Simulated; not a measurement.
SrTiO2F:
```
SrTiO2F
1.0
    3.94404     0.00000     0.00000
    0.00000     3.94404     0.00000
    0.00000     0.00000     3.97456
Sr Ti O F
1 1 2 1
Direct
  0.00000   0.00000   0.00000
  0.50000   0.50000   0.50000
  0.50000   0.00000   0.50000
  0.00000   0.50000   0.50000
  0.50000   0.50000   0.00000
```
The run is spin-polarised; directions of the spins, atom by atom: 0 ↑ 0 0 0.

Relaxed with PBEsol. Special points in fractions of this cell's reciprocal vectors: Γ (0.000, 0.000, 0.000); X (0.000, 0.500, 0.000); M (0.500, 0.500, 0.000); Z (0.000, 0.000, 0.500); R (0.000, 0.500, 0.500); A (0.500, 0.500, 0.500).

Question: List the band energies nearest the Fermi level at these points for plane-wave PAW PBEsol.

Answer: In eV from the Fermi level; about four levels below and three above (degenerate sets whole), none deeper than 8.9 eV; points with the same levels are listed once.

| k | below | above |
|---|---|---|
| Γ ↑ | -3.78 -3.78 -0.96 -0.96 -0.70 | 0.27 1.07 1.59 |
| X ↑ | -5.47 -5.25 -4.71 -0.71 | 1.02 1.25 1.36 |
| M ↑ | -7.00 -6.20 -6.20 -3.34 | 1.05 1.05 1.31 |
| Z ↑ | -5.47 -3.91 -3.91 -0.43 | 0.18 0.18 2.03 |
| R ↑ | -5.35 -5.13 -4.87 -4.85 | 0.11 1.28 1.30 |
| A ↑ | -6.91 -5.04 -5.04 -3.25 | 1.45 1.45 1.84 |
| Γ ↓ | -3.78 -3.78 -0.61 -0.61 -0.52 | 0.33 1.08 1.67 |
| X ↓ | -5.45 -5.25 -4.69 -0.33 | 1.36 1.43 1.52 |
| M ↓ | -6.95 -6.14 -6.14 -3.35 | 1.39 1.39 1.44 |
| Z ↓ | -5.47 -3.91 -3.91 -0.23 | 0.55 0.55 2.20 |
| R ↓ | -5.32 -5.12 -4.85 -4.85 | 0.46 1.46 1.66 |
| A ↓ | -6.89 -5.01 -5.01 -3.26 | 1.82 1.82 1.88 |

Space group P4/mmm. The start of the workflow was typed in or built on a structure type; neither database checked (COD, Materials Project) lists it. Whether it is the stable phase at ambient conditions was not checked. The PBEsol relaxation kept the symmetry of its start; whether a distortion lowers the energy is not shown. Magnetic state: ferromagnetic with a weak moment of 0.34 μB per cell, the only order set, not a proven ground state. A run on a coarser k-mesh in nearly the same cell lost its moment, so a non-magnetic solution also exists and the spin splitting listed here is uncertain. The cell computed holds one magnetic atom, so no antiferromagnetic order was within reach. No Hubbard U is applied. The compound may be a true metal, but semilocal functionals without U, or a wrong spin order, can also close a gap. Spin–orbit coupling is left out wherever it is not named.

Potentials: the earlier of the program's two PAW sets. The files were generated under PBE; for other functionals the program regenerates the frozen cores, and for LDA and PBEsol the local potential too.
